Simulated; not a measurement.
**Data sheet: P2W (DFT)**

P2W:
```cif
data_P8W4
_chemical_formula_sum 'P8 W4'
_space_group_name_H-M_alt 'Cmc21'
_space_group_IT_number 36
_space_group_name_Hall 'C 2c -2'
_cell_length_a 3.14915
_cell_length_b 11.13369
_cell_length_c 4.95543
_cell_angle_alpha 90.000
_cell_angle_beta 90.000
_cell_angle_gamma 90.000
loop_
_atom_site_label
_atom_site_type_symbol
_atom_site_symmetry_multiplicity
_atom_site_Wyckoff_symbol
_atom_site_fract_x
_atom_site_fract_y
_atom_site_fract_z
_atom_site_occupancy
P1 P 4 a 0.00000 0.07009 0.88277 1
P2 P 4 a 0.00000 0.20297 0.20056 1
W1 W 4 a 0.00000 0.59315 0.49967 1
```
(The calculation used a cell of 6 atoms; values per cell refer to that cell.)

Space group Cmc2_1 (No. 36); conventional cell a = 3.149 Å, b = 11.134 Å, c = 4.955 Å, α = β = γ = 90.00°.

Method: the unnamed program at the PBEsol level (PAW). The cell and atoms are relaxed at this level. Other levels are named where they apply.

Cell and energy:

```
Quantity                                                      Result
-----------------------------------------------------  -------------
Volume per atom                                             14.48 Å³
Density                                                   9.40 g/cm³
Formation energy from the elements (no fitted shifts)  -0.49 eV/atom
```

Electronic structure:

```
Item                                                                         Value
------------------------------------  --------------------------------------------
Electronic character                                             metallic (no gap)
Density of states at the Fermi level  0.20 states/eV per atom (mean over ±0.08 eV)
Gap with spin–orbit coupling                                       none (metallic)
```

Mechanics:

```
Quantity                             Result
----------------------------------  -------
Bulk modulus (Birch–Murnaghan fit)  201 GPa
Pressure derivative B′                  4.0
```

Phonons:

```
Property                                       Result
-----------------------------  ----------------------
Highest zone-centre frequency               538 cm^-1
Zone-centre stability          no imaginary mode at Γ
```

The workflow started from a Materials Project entry (that database holds measured and hypothetical structures alike); the Crystallography Open Database files this formula in space group No. 36, but the cells were not matched. Whether it is the stable phase at ambient conditions was not checked. The PBEsol relaxation kept the symmetry of its start. The run is not spin-polarised. As this level gives no gap, phonon frequencies hold no LO–TO term and depend on the k-mesh and smearing (Fermi–Dirac, 0.1 eV here). The references are the lowest solids computed at this level, not always the standard phases. Spin–orbit coupling is left out wherever it is not named.

Potentials: the earlier of the program's two PAW sets. The files were generated under PBE; for other functionals the program regenerates the frozen cores, and for LDA and PBEsol the local potential too.
